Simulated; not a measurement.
YN:
```
CELL_PARAMETERS angstrom
      0.00000     2.45300     2.45300
      2.45300     0.00000     2.45300
      2.45300     2.45300     0.00000
ATOMIC_POSITIONS crystal
  Y  0.00000 0.00000 0.00000
  N  0.50000 0.50000 0.50000
```

Relaxed with PBE. Special points in fractions of this cell's reciprocal vectors: Γ (0.000, 0.000, 0.000); X (0.500, 0.000, 0.500); U (0.625, 0.250, 0.625); K (0.375, 0.375, 0.750); L (0.500, 0.500, 0.500); W (0.500, 0.250, 0.750).

Problem. List the band energies nearest the valence-band maximum at these points for DFT-PBE with PAW potentials.

Solution. In eV from the valence-band maximum; about four levels below and three above (degenerate sets whole), none deeper than 8.9 eV; points with the same levels are listed once.

| k | below | above |
|---|---|---|
| Γ | 0.00 0.00 0.00 | 3.13 3.13 3.13 |
| X | -1.52 -0.40 -0.40 | 0.21 6.79 7.12 |
| U | -2.18 -1.60 -1.30 | 2.45 6.21 6.98 |
| L | -4.03 -2.22 -2.22 | 5.64 6.31 6.31 |
| W | -2.13 -1.55 -1.55 | 3.98 3.98 7.21 |

Space group Fm-3m (rock salt). The PBE relaxation kept the symmetry of its start. No spin polarisation was allowed. Spin–orbit coupling is left out wherever it is not named.

Potentials: the later of the program's two PAW sets.
